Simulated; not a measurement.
Relaxed-ion elastic tensor of BN (zinc blende, space group No. 216) in GPa (Voigt order), DFT-PBEsol with PAW potentials; density 3.52 g/cm³, 5.86 Å³ per atom.

|  | 1 | 2 | 3 | 4 | 5 | 6 |
|---|---|---|---|---|---|---|
| 1 | 792 | 181 | 181 | 0.0 | 0.0 | 0.0 |
| 2 | 181 | 792 | 181 | 0.0 | 0.0 | 0.0 |
| 3 | 181 | 181 | 792 | 0.0 | 0.0 | 0.0 |
| 4 | 0.0 | 0.0 | 0.0 | 455 | 0.0 | 0.0 |
| 5 | 0.0 | 0.0 | 0.0 | 0.0 | 455 | 0.0 |
| 6 | 0.0 | 0.0 | 0.0 | 0.0 | 0.0 | 455 |

Question: Is the crystal mechanically stable?

Answer: Yes: the smallest eigenvalue of C is 455 GPa.

Question: Work out the Voigt, Reuss and Hill averages.

Answer: K_V = 385, K_R = 385, K_H = 385; G_V = 395, G_R = 381, G_H = 388 GPa.

Question: Give Young's modulus, Poisson's ratio, Pugh's ratio and the universal anisotropy index.

Answer: E = 9KG/(3K + G) = 871 GPa; ν = 0.12; K/G = 0.99 (brittle by the Pugh limit of 1.75); A_U = 5G_V/G_R + K_V/K_R − 6 = 0.19.

Question: Estimate the sound speeds and the Debye temperature.

Answer: v_l = √((K + 4G/3)/ρ) = 16000 m/s, v_t = √(G/ρ) = 10500 m/s, mean 11500 m/s; Θ = (h/k)(3n/4πV)^(1/3) v_m = 1900 K.

Question: Give the Zener ratio and Young's modulus along [100], [110] and [111].

Answer: A = 2C44/(C11 − C12) = 1.49; 1/E = S11 − 2(S11 − S12 − S44/2)Γ with Γ = 0, 1/4, 1/3 gives 725, 901, 980 GPa.

Question: Solve the Christoffel equation for the three sound speeds along [100], [110], [111].

Answer: Eigenvalues of C_ijkl n_j n_l equal ρv² (piezoelectric stiffening left out). In km/s, slowest first: [100] 11.38, 11.38, 15.01; [110] 9.32, 11.38, 16.37; [111] 10.05, 10.05, 16.79.

Space group F-43m (zinc blende). The PBEsol relaxation kept the symmetry of its start.

Potentials: the earlier of the program's two PAW sets. The files were generated under PBE; for other functionals the program regenerates the frozen cores, and for LDA and PBEsol the local potential too.
